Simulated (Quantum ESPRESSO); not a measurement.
```xyz
7
Lattice="0.0000 4.1960 4.1960 4.1960 0.0000 4.1960 4.1960 4.1960 0.0000" Properties=species:S:1:pos:R:3 pbc="T T T"
Cs     6.2940     6.2940     6.2940
Li     4.1960     4.1960     4.1960
Mo     2.0980     2.0980     2.0980
O      3.1152     5.2768     5.2768
O      5.2768     5.2768     3.1152
O      5.2768     3.1152     5.2768
O      3.1152     3.1152     3.1152
```
Geometry: a computed entry of the Materials Project; it was not checked against measured cells. It is CsLiMoO4 in F-43m; whether this form has been observed was not checked. Stability against distortions was not tested. Forces on the atoms reach 0.19 eV/Å at this level. The run has no spin polarisation.

With PBE (a modified build of Quantum ESPRESSO; gradients by PAW reconstruction on its ground state; JTH PAW datasets, 22.5 Ha):

```
quantity        PBE
------------  -----
Vzz O (a.u.)  0.079
```

Cores are frozen. Against all-electron runs on small test molecules, this scheme's |Vzz| missed by −2 to +6 % on O. The structure is static (0 K, no zero-point motion).

Problem. What does the LDA, on its own JTH datasets and the same geometry, give?

Solution. 
```tsv
quantity	LDA	LDA − PBE
Vzz O (a.u.)	0.039	-0.039
```
